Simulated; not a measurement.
An unnamed-code run. Input:

Unnamed-code input:
```yaml
crystal:
  lattice:
    - [1.2079268681, -2.3625419461, 0.0]
    - [1.2079268681, 2.3625419461, 0.0]
    - [0.0, 0.0, 4.2692730069]
  atoms:
    - { symbol: Fe, position: [0.1359767545, 0.8640232455, 0.75], spin: 2.93 }
    - { symbol: Fe, position: [0.8640232455, 0.1359767545, 0.25], spin: 2.93 }
kpoints:
  mp_grid: { grid: [19, 19, 10] }
  band_path:
    path:
      - [[0.0, 0.0, 0.0], [-0.5, 0.5, 0.0], [-0.3153525045, 0.6846474955, 0.0]]  # Γ-Y-C_0
      - [[0.3153525045, 0.3153525045, 0.0], [0.0, 0.0, 0.0], [0.0, 0.0, 0.5], [0.3153525045, 0.3153525045, 0.5]]  # Σ_0-Γ-Z-A_0
      - [[-0.3153525045, 0.6846474955, 0.5], [-0.5, 0.5, 0.5], [-0.5, 0.5, 0.0]]  # E_0-T-Y
      - [[0.0, 0.0, 0.0], [0.0, 0.5, 0.0], [0.0, 0.5, 0.5], [0.0, 0.0, 0.5], [-0.5, 0.5, 0.5]]  # Γ-S-R-Z-T
    npoints: 10
hamiltonian:
  xc: r2scan
  pseudopotentials: { kind: paw }
magnetization: { spin_polarized: true }
scf:
  n_extra_bands: 11
  convergence: { dr2_threshold: 0.0000000001 }
  occupations: { method: gaussian, width: 0.1 }
checkpoint: { write: metal.run }
output:
  forces: true
  stress: true
  eigenvalues: true
  cutoff_correction: 700 eV
  dos:
    e_range: [-15.0, 12.0]
    de: 0.05
    nscf_kmesh: { grid: [29, 29, 15] }
    projected: { site_lists: { cell: [Fe] } }
```

Output (shortened):

```
Pseudopotentials: kind: paw
Pseudopotential: Fe, paw, valence charge 16
Functional definition: r2SCAN
Crystal: 2 atoms, lattice volume = 24.367 Å³
Basis set: ecut = 500 eV, 619 PW (Γ), exchange–correlation on 80×80×128 points (64 copies of the dense FFT grid, shifted against one another)
Bands: 27, of which v1, the nominal top of the filled ones, is band 16 counted from 1 (15 counted from 0)
Symmetry: 8 space group operations
Space group: Cmcm (ITA 63), of the structure as read, at distance tolerance 2.9e-5 Å
k-points: 600 of 3610
PAW frozen core: Fe, regenerated for the run's functional
Initial density: superposition of atomic densities (chi_scale 0.1, normalization cell)
Starting moments: Σ|m| = 5.86 μB on 2 of 2 sites
Initial wavefunctions: pseudopotential atomic-orbital guess
Eigensolver: davidson
Functional: x = r2scan, c = r2scan; τ floored in thin density (d = 2e-4 eV/Å³)
SCF iter   1: F=—  HF=-8970.809122 eV  |F-HF|=—  |Δ(HF+E_count)|=         —  Δρ=8.76e-2 (↑1.44e-2 ↓8.76e-2)  dr2=1.62e0  dr2_τ=9.88e-3  dr2_m=3.31e-1  M=5.686 μB ∫|m|=5.805 μB  β_m=1.00  ethr=3.10e-3  ⟨swp⟩=5.1  Hψ=129759  notcnv=0  defer=820
Mixer restart at iter 1: flushing history
all-band conjugate gradients solve this SCF's bands
preconditioner: auto → none
SCF iter   2: F=—  HF=-8970.635453 eV  |F-HF|=—  |Δ(HF+E_count)|=   1.74e-1  Δρ=3.15e-2 (↑9.27e-3 ↓3.15e-2)  dr2=1.79e-1  dr2_τ=7.53e-3  dr2_m=6.00e-2  M=5.655 μB ∫|m|=5.975 μB  β_m=1.00  ethr=3.10e-3  ⟨swp⟩=3.1  Hψ=65364  notcnv=0  defer=5149  κ⁻¹=1.0e0(r=1)
SCF iter   3: F=—  HF=-8971.017881 eV  |F-HF|=—  |Δ(HF+E_count)|=         —  Δρ=1.08e-2 (↑1.08e-2 ↓8.44e-3)  dr2=1.85e-2  dr2_τ=6.28e-4  dr2_m=5.19e-3  M=5.695 μB ∫|m|=6.143 μB  β_m=1.00  ethr=5.59e-4  ⟨swp⟩=2.2  Hψ=48928  notcnv=0  defer=5150
Mixer restart at iter 3: flushing history
SCF iter   4: F=—  HF=-8971.228180 eV  |F-HF|=—  |Δ(HF+E_count)|=   2.10e-1  Δρ=6.98e-3 (↑6.18e-3 ↓6.98e-3)  dr2=1.17e-2  dr2_τ=3.87e-4  dr2_m=8.70e-5  M=5.676 μB ∫|m|=6.137 μB  β_m=1.00  ethr=5.79e-5  ⟨swp⟩=2.7  Hψ=55723  notcnv=0  defer=5146  κ⁻¹=1.0e0(r=1)
SCF iter   5: F=—  HF=-8971.393267 eV  |F-HF|=—  |Δ(HF+E_count)|=   1.65e-1  Δρ=5.45e-3 (↑4.18e-3 ↓5.45e-3)  dr2=6.88e-3  dr2_τ=2.56e-4  dr2_m=2.18e-4  M=5.655 μB ∫|m|=6.125 μB  β_m=1.00  ethr=3.65e-5  ⟨swp⟩=2.1  Hψ=61391  notcnv=0  defer=5135  κ⁻¹=8.3e-2(r=2)…
SCF iter   6: F=—  HF=-8971.545635 eV  |F-HF|=—  |Δ(HF+E_count)|=   1.52e-1  Δρ=1.99e-3 (↑1.99e-3 ↓1.92e-3)  dr2=2.05e-3  dr2_τ=2.53e-5  dr2_m=5.67e-6  M=5.625 μB ∫|m|=6.104 μB  β_m=1.00  ethr=2.15e-5  ⟨swp⟩=2.4  Hψ=62455  notcnv=0  defer=5113  κ⁻¹=7.9e-3(r=3)…
SCF iter   7: F=—  HF=-8971.557001 eV  |F-HF|=—  |Δ(HF+E_count)|=   1.14e-2  Δρ=9.31e-4 (↑5.45e-4 ↓9.31e-4)  dr2=2.56e-4  dr2_τ=5.13e-6  dr2_m=3.05e-5  M=5.616 μB ∫|m|=6.096 μB  β_m=1.00  ethr=6.39e-6  ⟨swp⟩=2.4  Hψ=55328  notcnv=0  defer=5101  κ⁻¹=5.1e-3(r=4)…
SCF iter   8: F=—  HF=-8971.557781 eV  |F-HF|=—  |Δ(HF+E_count)|=   7.80e-4  Δρ=1.83e-4 (↑1.55e-4 ↓1.83e-4)  dr2=5.91e-6  dr2_τ=2.23e-7  dr2_m=7.89e-7  M=5.612 μB ∫|m|=6.092 μB  β_m=1.00  ethr=8.01e-7  ⟨swp⟩=2.5  Hψ=45119  notcnv=0  defer=5101  κ⁻¹=7.0e-4(r=5)…
SCF iter  18: F=-8971.557921 eV  HF=-8971.557921 eV  |F-HF|=1.82e-12  |Δ(HF+E_count)|=  4.37e-11  Δρ=4.04e-8 (↑4.04e-8 ↓3.82e-8)  dr2=2.54e-13  dr2_τ=1.60e-14  dr2_m=9.89e-14  M=5.610 μB ∫|m|=6.090 μB  ethr=1.00e-12  ⟨swp⟩=7.7  Hψ=154729  notcnv=0
SCF 1 converged in 18 iterations: F = -8971.557921 eV  dr2 = 2.54e-13
Stability not checked (another_mixer)
NSCF: frozen V_eff on 114 k-points
NSCF: frozen V_eff on 1800 k-points
SCF converged after 18 iterations
Magnetization: 5.6103 μB (18.8051 up, 13.1949 down)
Absolute magnetization: 6.0910 μB (∫|ρ↑−ρ↓|, with the PAW one-centre terms)
Spin contamination: 0.1975 ħ² per cell (⟨S²⟩ above its minimum at these occupations)
Per-site moments (μB) at R_I (Å): [(2.904821496425319, 0.9965396661824999), (2.9048214964253196, 0.9965396661824999)]
Free energy (F): -8971.557921 eV
Harris-Foulkes:  -8971.557921 eV  (|F-HF|=1.82e-12)
Internal energy: -8971.550977 eV  (E = F + TS)
E sigma→0 (E₀):  -8971.554449 eV
Entropy (-TS):   -0.006944 eV (-3.472 meV/atom)
Estimated correction to a cutoff of 700 eV: -0.005140 eV
Fermi energy:    17.430785 eV
--- Per-component energies (eV) ---
  E_band       = -510.713568
  E_kinetic    = 695.552450
  E_local      = -4316.337031  (includes V_loc(G=0)·N_el)
  E_nonlocal   = 448.735237
  E_hartree    = 1808.619626
  E_xc         = -224.992407
  E_vxc        = -333.973299  (∫ρ·V_xc dr)
  E_paw        = -2759.867920  (= ΣΔE_a)
  E_vpaw       = -645.979522  (= ΣTr[D̂ρ^β])
  E_aug_tail   = 0.000560  (compensation charges beyond the density's cutoff)
  E_vtau       = 24.048783  (kinetic-family band-sum trace: ∫τ·v_τ [+ j·A + Jᵃ·Aᵃ] dr)
  E_ewald      = -4622.682542
  E_core_change = -0.578950  (= ΣΔE_core)
  E_smearing   = -0.006944  (= −TS)
  E_closure    =  0.000000  (closes the sum)
  Σ components = -8971.557921   (vs F -8971.557921, Δ=0.00e0)
  [band-id]    e_kinetic+e_local+e_nonlocal+2·e_hartree+e_vxc+e_vpaw+e_augmentation_tail+e_vtau = -510.713570   (vs E_band -510.713568, Δ=-2.30e-6)
--- Forces (eV/Å), atoms counted from 1 ---
  atom   1  Fe     0.00000000     0.00008213     0.00000000
  atom   2  Fe     0.00000000    -0.00008213     0.00000000
  max |Σ_I F_I| component: 0.00e0 eV/Å
--- Stress (GPa, compression-positive) ---
        0.002215       0.000000       0.000000
        0.000000       0.011635       0.000000
        0.000000       0.000000       0.009248
  P = ⅓ Tr σ = 0.0077 GPa (0.077 kbar)
  The stress holds the Pulay correction. Without it, at fixed plane waves, as pw.x and ABINIT print it: P = -0.2055 GPa
  The stress includes an estimate of the error left by incomplete SCF convergence (largest component 0.0000 GPa).
--- Band table (eV; the first three rows and the last of 1200) ---
  k-point 0 ↑: bands = ["-75.1236", "-75.0737", "-39.9544", "-39.7786", "-39.7128", "-39.6474", "-39.5009", "-39.4913", "8.5142", "11.8086", "13.6038", "13.7290", "14.2624", "14.2934", "14.6444", "14.6998", "15.1482", "15.3765", "15.9070", "16.7830", "22.6717", "35.6949", "40.1488", "40.8861", "41.3344", "42.2463", "43.3930"]
  k-point 1 ↑: bands = ["-75.1224", "-75.0749", "-39.9472", "-39.7773", "-39.7142", "-39.6547", "-39.5006", "-39.4916", "8.6080", "11.7976", "13.5977", "13.7222", "14.2617", "14.3099", "14.6107", "14.6705", "15.1911", "15.4011", "15.8695", "16.3813", "23.2525", "35.8087", "39.3631", "40.9068", "41.1254", "42.2642", "43.0693"]
  k-point 2 ↑: bands = ["-75.1188", "-75.0785", "-39.9262", "-39.7737", "-39.7184", "-39.6757", "-39.4999", "-39.4922", "8.8850", "11.7410", "13.5918", "13.7047", "14.1726", "14.4310", "14.5408", "14.6016", "15.2871", "15.4562", "15.5300", "15.7612", "24.6666", "36.1365", "37.5511", "40.5582", "40.9973", "42.2368", "42.5740"]
  k-point 599 ↓: bands = ["-70.6190", "-70.6190", "-35.5676", "-35.5676", "-35.2784", "-35.2784", "-35.1626", "-35.1626", "13.6446", "13.6446", "15.6129", "15.6129", "16.8346", "16.8346", "19.8127", "19.8127", "20.2488", "20.2488", "20.5079", "20.5079", "25.8433", "25.8433", "34.8876", "34.8876", "39.1288", "39.1288", "40.1554"]
  band table: 27 of 27 bands, residual norms ≤ 1.0e-3 eV
```

Cost: around 2.9 core-minutes (rough) on shared cores.

The start of the workflow was typed in or built on a structure type; neither database checked (COD, Materials Project) lists it. It is not the phase usual at ambient conditions (space group No. 229). The r²SCAN relaxation kept the symmetry of its start; its stability against distortions is not shown here. Magnetic state: ferromagnetic, chosen from 5 collinear starts compared on coarse meshes (ties went to the first, and starts can fall back to one state), not a proven ground state. Other orbital occupations within this spin state were not tried. For itinerant 3d metals, meta-GGAs of the SCAN family and hybrids are commonly reported to give too large moments. Axis ratios of metals converge slowly with the k-mesh, so a and c are less sure than the volume.

Potentials: the later of the program's two PAW sets.

The unnamed code is a plane-wave DFT program.
